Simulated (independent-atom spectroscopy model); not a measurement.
X-ray reflectivity of W / Ta / SiO₂ / GaAs

Simulated: specular X-ray reflectivity by Parratt recursion with Névot-Croce roughness and Henke factors; no beam divergence or background; θ is the grazing angle of incidence, not 2θ. Photon energy 17479.3 eV; layers from the top.

```
layer  density (g/cm³)  thickness (nm)  roughness of its top (nm)
    W            18.38            3.28                       0.78
   Ta             14.7            42.2                       0.37
 SiO₂                2              15                       0.37
 GaAs             5.32       substrate                       0.35
```

(θ (°), log₁₀ R): (0.060, -0.02), (0.070, -0.03), (0.080, -0.03), (0.090, -0.03), (0.100, -0.04), (0.110, -0.04), (0.120, -0.05), (0.130, -0.05), (0.140, -0.06), (0.150, -0.07), (0.160, -0.07), (0.170, -0.08), (0.180, -0.10), (0.190, -0.11), (0.200, -0.13), (0.210, -0.16), (0.220, -0.21), (0.230, -0.32), (0.240, -0.47), (0.250, -0.60), (0.260, -0.74), (0.270, -0.83), (0.280, -0.89), (0.290, -1.08), (0.300, -1.06), (0.310, -1.12), (0.320, -1.38), (0.330, -1.29), (0.340, -1.29), (0.350, -1.64), (0.360, -1.58), (0.370, -1.46), (0.380, -1.74), (0.390, -1.95), (0.400, -1.75), (0.410, -1.80), (0.420, -2.08), (0.430, -2.26), (0.440, -2.04), (0.450, -2.01)

The reflectivity stays below one half from 0.23° on. Away from its ends the grid shows 4 minima deeper than 0.02 in log₁₀ R, and log₁₀ R is -2.0 at 0.45°. Above the critical angle this step would barely resolve the fastest fringes.
